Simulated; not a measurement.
A starting guess for AlCrB:

```xyz
6
Lattice="1.5863 -6.9125 0.0000 1.5863 6.9125 0.0000 0.0000 0.0000 3.0645" Properties=species:S:1:pos:R:3 pbc="T T T"
Al     1.5863    -2.7472     0.7661
Al     1.5863     2.7472     2.2984
B      1.5863     0.4651     2.2984
B      1.5863    -0.4651     0.7661
Cr     1.5863     5.6747     2.2984
Cr     1.5863    -5.6747     0.7661
```

Spin-polarised; directions of the starting spins, atom by atom: 0 0 0 0 ↑ ↑.

Task: What pressure and largest force component does the unnamed program at the PBEsol level (PAW) find here?

Result: -20.7 GPa and 1.22 eV/Å.

Task: Cell and atoms are relaxed under the start's symmetry. What changes?

Result: The volume shrinks by 10.1 % and the energy changes by -122 meV/atom; space group Cmcm. Structure at the end of this first relaxation, on a coarse k-mesh:
```xyz
6
Lattice="1.4833 -6.9119 0.0000 1.4833 6.9119 0.0000 0.0000 0.0000 2.9477" Properties=species:S:1:pos:R:3 pbc="T T T"
Al     1.4833    -2.6409     0.7369
Al     1.4833     2.6409     2.2107
B      1.4833     0.4508     2.2107
B      1.4833    -0.4508     0.7369
Cr     1.4833     5.7552     2.2107
Cr     1.4833    -5.7552     0.7369
```

The start of the workflow was typed in or built on a structure type; neither database checked (COD, Materials Project) lists it. Whether it is the stable phase at ambient conditions was not checked. Symmetry was held in the PBEsol relaxation; its stability against distortions is not shown here. The workflow began spin-polarised and lost its moments.

Potentials: the later of the program's two PAW sets.
